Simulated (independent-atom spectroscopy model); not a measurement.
## X-ray reflectivity of La / Si

Simulated: specular X-ray reflectivity by Parratt recursion with Névot-Croce roughness and Henke factors; no beam divergence or background; θ is the grazing angle of incidence, not 2θ. Photon energy 8047.8 eV; layers from the top.

```tsv
layer	density (g/cm³)	thickness (nm)	roughness of its top (nm)
La	6.08	5.14	0.58
Si	2.33	substrate	0.24
```

(θ (°), log₁₀ R): (0.100, -0.05), (0.150, -0.09), (0.200, -0.15), (0.250, -0.49), (0.300, -0.72), (0.350, -0.91), (0.400, -1.09), (0.450, -1.27), (0.500, -1.46), (0.550, -1.66), (0.600, -1.87), (0.650, -2.10), (0.700, -2.36), (0.750, -2.65), (0.800, -3.00), (0.850, -3.41), (0.900, -3.90), (0.950, -4.15), (1.000, -3.95), (1.050, -3.73), (1.100, -3.60), (1.150, -3.53), (1.200, -3.51), (1.250, -3.53), (1.300, -3.58), (1.350, -3.66), (1.400, -3.76), (1.450, -3.90), (1.500, -4.08), (1.550, -4.29), (1.600, -4.56), (1.650, -4.93), (1.700, -5.46), (1.750, -6.24), (1.800, -5.91), (1.850, -5.42), (1.900, -5.15), (1.950, -5.00), (2.000, -4.92), (2.050, -4.89), (2.100, -4.89), (2.150, -4.93), (2.200, -4.99), (2.250, -5.08), (2.300, -5.19), (2.350, -5.32), (2.400, -5.47), (2.450, -5.64), (2.500, -5.81), (2.550, -5.94)

The reflectivity stays below one half from 0.25° on. Away from its ends the grid shows 2 minima deeper than 0.02 in log₁₀ R, and log₁₀ R is -5.9 at 2.55°.
